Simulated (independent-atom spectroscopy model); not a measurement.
YbCuSb: electron backscattering and penetration

Material: YbCuSb, density 9.076 g/cm³ (from a DFT-relaxed cell). Monte Carlo simulation with 6000 electron tracks, free-atom Dirac elastic cross sections and the Joy-Luo stopping power; no straggling, secondaries or channelling.

Beam tilt 45° from the normal.

```
beam (keV)  backscatter coefficient  mean exit energy / beam energy  depth holding 99 % of tracks (nm)  median deposition depth (nm)  radius holding 90 % of exits (nm)
         2                     0.47                            0.73                                 36                           8.4                                 18
        15                     0.51                            0.78                                640                           170                                360
        30                     0.52                            0.80                               1900                           530                               1100
```

Run: 1.3 s of CPU time on 1 thread of Intel(R) Xeon(R) Processor @ 2.60GHz (shared host), peak memory 0.87 GiB.
